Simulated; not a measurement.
NbC₂ (MoSi2 or CaC2 type, I4/mmm), DFT-PBEsol with PAW potentials, all energies at zero smearing, with the estimated change up to a 700 eV cutoff added, with one set of potentials and settings (totals compare only within such a set). Cell of 3 atoms (1 Nb, 2 C): -4987.654 eV.

```json
[
 {"element": "Nb", "reference phase": "Im-3m, 1 atoms in the cell", "E (eV/atom)": "-4495.4840"},
 {"element": "C", "reference phase": "P6_3/mmc, 4 atoms in the cell", "E (eV/atom)": "-246.6953"}
]
```

Formation energy per atom, worked out: (-4987.654 − 1×(-4495.4840) − 2×(-246.6953))/3 = 0.407 eV/atom (39 kJ per mol of atoms), at 0 K, without zero-point energy or fitted corrections.

The start of the workflow was typed in or built on a structure type; neither database checked (COD, Materials Project) lists it. Whether it is the stable phase at ambient conditions was not checked. The PBEsol relaxation kept the symmetry of its start; of distortions, only those at the zone centre were tested. The run is not spin-polarised. The volume moved by -30 % from the start of the relaxation. Its formation energy is positive at this level, so the cell may be metastable or incomplete. The references are the lowest solids computed at this level, not always the standard phases.

Potentials: the earlier of the program's two PAW sets. The files were generated under PBE; for other functionals the program regenerates the frozen cores, and for LDA and PBEsol the local potential too.
